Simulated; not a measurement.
A relaxation computed with an electronic-structure code, from input to last step.

```yaml
crystal:
  lattice:
    - [4.459962786, 0.0, 0.0]
    - [-2.229981393, 3.8624410726, 0.0]
    - [0.0, 0.0, 6.938977634]
  atoms:
    - { symbol: Cs, position: [0.3333333333, 0.6666666667, 0.245], spin: 0.15 }
    - { symbol: Cs, position: [0.6666666667, 0.3333333333, 0.755], spin: 0.15 }
    - { symbol: O, position: [0.0, 0.0, 0.0], spin: 1.43 }
    - { symbol: O, position: [0.3333333333, 0.6666666667, 0.645], spin: 1.29 }
    - { symbol: O, position: [0.6666666667, 0.3333333333, 0.355], spin: 1.29 }
basis:
  ecutwfc: 420
kpoints:
  mp_grid: { grid: [6, 6, 4] }
hamiltonian:
  xc: pbe
scf:
  occupations: { method: gaussian, width: 0.1 }
  lower_state_search: "off"
output:
  forces: true
  stress: true
  eigenvalues: true
  populations: true
magnetization:
  spin_polarized: true
relax:
  adjacent_minimum: "off"
  f_tol: 0.04
  max_steps: 70
  cell: { stress_tol: 0.4 }
```

```bash
dft run input.yaml --threads 1 --pin off --max-ram 2560MiB --backend cpu --events-out ev --progress --plain --runs-dir out
```

All numbers below come from DFT PBE, scalar-relativistic, plane waves, PAW.

Of 15 frames 10 are shown, positions in Å and forces in eV/Å; the SCF threshold varies from step to step. Steps run on the plane waves of an earlier cell, with a Pulay correction in the pressure. The basis is chosen afresh for the last frame, the zero of the energies, and at times for earlier ones too; energy and pressure step there, also at an unchanged geometry. Here that happened at steps 12 (-17 meV/atom, 0.4 GPa), 15 (-3 meV/atom, 0.1 GPa); the frames before carry an error of that size. The mark taken_back stands on steps that the optimiser undid.

```xyz
5
Lattice="4.4600 0.0000 0.0000 -2.2300 3.8624 0.0000 0.0000 0.0000 6.9390" Properties=species:S:1:pos:R:3:forces:R:3 pbc="T T T" step=1 free_energy_over_end_meV_per_atom=131.86 pressure_GPa=3.28
Cs    0.0000    2.5750    1.7001    0.0000    0.0000   -0.7951
Cs    2.2300    1.2875    5.2389    0.0000    0.0000    0.7951
O     0.0000    0.0000    0.0000    0.0000    0.0000    0.0000
O     0.0000    2.5750    4.4756    0.0000    0.0000    0.1159
O     2.2300    1.2875    2.4633    0.0000    0.0000   -0.1159
5
Lattice="4.5952 0.0000 0.0000 -2.2976 3.9796 0.0000 0.0000 0.0000 7.1373" Properties=species:S:1:pos:R:3:forces:R:3 pbc="T T T" step=3 free_energy_over_end_meV_per_atom=84.98 pressure_GPa=0.44
Cs    0.0000    2.6530    1.5504    0.0000    0.0000    0.0201
Cs    2.2976    1.3265    5.5869    0.0000    0.0000   -0.0201
O     0.0000    0.0000    0.0000    0.0000    0.0000    0.0000
O     0.0000    2.6530    4.6271    0.0000    0.0000   -0.0723
O     2.2976    1.3265    2.5102    0.0000    0.0000    0.0723
5
Lattice="4.6453 0.0000 0.0000 -2.3226 4.0229 0.0000 0.0000 0.0000 7.1866" Properties=species:S:1:pos:R:3:forces:R:3 pbc="T T T" step=4 free_energy_over_end_meV_per_atom=82.96 pressure_GPa=-0.02
Cs    0.0000    2.6819    1.5632    0.0000    0.0000    0.0020
Cs    2.3226    1.3410    5.6235    0.0000    0.0000   -0.0020
O     0.0000    0.0000    0.0000    0.0000    0.0000    0.0000
O     0.0000    2.6819    4.6042    0.0000    0.0000   -0.1270
O     2.3226    1.3410    2.5825    0.0000    0.0000    0.1270
5
Lattice="4.6866 0.0000 0.0000 -2.3433 4.0587 0.0000 0.0000 0.0000 7.3918" Properties=species:S:1:pos:R:3:forces:R:3 pbc="T T T" step=6 free_energy_over_end_meV_per_atom=63.45 pressure_GPa=-0.82
Cs    0.0000    2.7058    1.5790    0.0000    0.0000   -0.0606
Cs    2.3433    1.3529    5.8129    0.0000    0.0000    0.0606
O     0.0000    0.0000    0.0000    0.0000    0.0000    0.0000
O     0.0000    2.7058    4.4286    0.0000    0.0000   -0.1444
O     2.3433    1.3529    2.9632    0.0000    0.0000    0.1444
5
Lattice="4.5197 0.0000 0.0000 -2.2599 3.9142 0.0000 0.0000 0.0000 7.5840" Properties=species:S:1:pos:R:3:forces:R:3 pbc="T T T" step=7 free_energy_over_end_meV_per_atom=39.43 pressure_GPa=-0.22
Cs    0.0000    2.6095    1.5613    0.0000    0.0000    0.1232
Cs    2.2599    1.3047    6.0227    0.0000    0.0000   -0.1232
O     0.0000    0.0000    0.0000    0.0000    0.0000    0.0000
O     0.0000    2.6095    4.3336    0.0000    0.0000    0.0895
O     2.2599    1.3047    3.2505    0.0000    0.0000   -0.0895
5
Lattice="4.2647 0.0000 0.0000 -2.1323 3.6933 0.0000 0.0000 0.0000 7.8284" Properties=species:S:1:pos:R:3:forces:R:3 pbc="T T T" step=9 free_energy_over_end_meV_per_atom=27.96 pressure_GPa=0.15 taken_back
Cs    0.0000    2.4622    1.6357    0.0000    0.0000    0.1406
Cs    2.1323    1.2311    6.1926    0.0000    0.0000   -0.1406
O     0.0000    0.0000    0.0000    0.0000    0.0000    0.0000
O     0.0000    2.4622    4.4963    0.0000    0.0000   -0.2583
O     2.1323    1.2311    3.3321    0.0000    0.0000    0.2583
5
Lattice="4.3093 0.0000 0.0000 -2.1547 3.7320 0.0000 0.0000 0.0000 7.9087" Properties=species:S:1:pos:R:3:forces:R:3 pbc="T T T" step=10 free_energy_over_end_meV_per_atom=25.58 pressure_GPa=-0.09
Cs    0.0000    2.4880    1.6822    0.0000    0.0000    0.0435
Cs    2.1547    1.2440    6.2265    0.0000    0.0000   -0.0435
O     0.0000    0.0000    0.0000    0.0000    0.0000    0.0000
O     0.0000    2.4880    4.4686    0.0000    0.0000    0.0300
O     2.1547    1.2440    3.4401    0.0000    0.0000   -0.0300
5
Lattice="4.3065 0.0000 0.0000 -2.1533 3.7296 0.0000 0.0000 0.0000 7.8860" Properties=species:S:1:pos:R:3:forces:R:3 pbc="T T T" step=12 free_energy_over_end_meV_per_atom=7.96 pressure_GPa=0.40
Cs    0.0000    2.4864    1.6878    0.0000    0.0000   -0.0250
Cs    2.1533    1.2432    6.1982    0.0000    0.0000    0.0250
O     0.0000    0.0000    0.0000    0.0000    0.0000    0.0000
O     0.0000    2.4864    4.4689    0.0000    0.0000   -0.0404
O     2.1533    1.2432    3.4171    0.0000    0.0000    0.0404
5
Lattice="4.2181 0.0000 0.0000 -2.1090 3.6530 0.0000 0.0000 0.0000 8.1462" Properties=species:S:1:pos:R:3:forces:R:3 pbc="T T T" step=13 free_energy_over_end_meV_per_atom=1.67 pressure_GPa=0.34
Cs    0.0000    2.4353    1.7693    0.0000    0.0000   -0.0226
Cs    2.1090    1.2177    6.3769    0.0000    0.0000    0.0226
O     0.0000    0.0000    0.0000    0.0000    0.0000    0.0000
O     0.0000    2.4353    4.5740    0.0000    0.0000   -0.0200
O     2.1090    1.2177    3.5722    0.0000    0.0000    0.0200
5
Lattice="4.2356 0.0000 0.0000 -2.1178 3.6681 0.0000 0.0000 0.0000 8.2986" Properties=species:S:1:pos:R:3:forces:R:3 pbc="T T T" step=15 free_energy_over_end_meV_per_atom=0.00 pressure_GPa=-0.13
Cs    0.0000    2.4454    1.8166    0.0000    0.0000    0.0013
Cs    2.1178    1.2227    6.4820    0.0000    0.0000   -0.0013
O     0.0000    0.0000    0.0000    0.0000    0.0000    0.0000
O     0.0000    2.4454    4.6454    0.0000    0.0000    0.0010
O     2.1178    1.2227    3.6531    0.0000    0.0000   -0.0010
```

The start puts this composition into another compound's structure type, which needn't suit it. At the end the space group is P-3m1 (tolerance 0.05 Å).

Time: 8 min on 1 thread of Arm Neoverse V1 (shared host), peak memory 0.59 GiB.

The state reached may not be the lowest one. The k mesh is coarse. Spin-orbit coupling is left out, which matters for the bands of heavy elements.